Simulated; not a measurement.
Consider the following.

Nb3Au (A15, Cr3Si type)

```cif
data_Au2Nb6
_chemical_formula_sum 'Nb6 Au2'
_space_group_name_H-M_alt 'Pm-3n'
_space_group_IT_number 223
_space_group_name_Hall '-P 4n 2 3'
_cell_length_a 5.23550
_cell_length_b 5.23550
_cell_length_c 5.23550
_cell_angle_alpha 90.000
_cell_angle_beta 90.000
_cell_angle_gamma 90.000
loop_
_atom_site_label
_atom_site_type_symbol
_atom_site_symmetry_multiplicity
_atom_site_Wyckoff_symbol
_atom_site_fract_x
_atom_site_fract_y
_atom_site_fract_z
_atom_site_occupancy
Nb1 Nb 6 c 0.00000 0.50000 0.25000 1
Au1 Au 2 a 0.00000 0.00000 0.00000 1
```

This relaxed cell (volume V₀) is scaled evenly in all directions, its shape held. Symmetry pins the atoms to their sites.

Method: PBE (plane waves to 420 eV, PAW, scalar-relativistic). k mesh 9×9×9 (Γ-centred), Fermi-Dirac smearing 0.05 eV. Energies are smeared free energies. Stress and pressure are positive under compression. Nb3Au is run without spin polarisation. Nb3Au was relaxed with its symmetry unable to fall. Spin-orbit coupling is left out, though Au is heavy. ΔE is measured from the relaxed starting cell.

The scan covers V/V₀ from 0.840 to 1.160 in 13 points.

Question: What pressure does the cell carry at V/V₀ = 0.840?

Answer: 46.6 GPa.

Question: What is ΔE at V/V₀ = 1.160?

Answer: 200 meV/atom.

Question: What is ΔE at V/V₀ = 0.840?

Answer: 357 meV/atom.

(A scan under strain: stresses follow from slopes of the energy per volume, elastic moduli from its curvatures.)
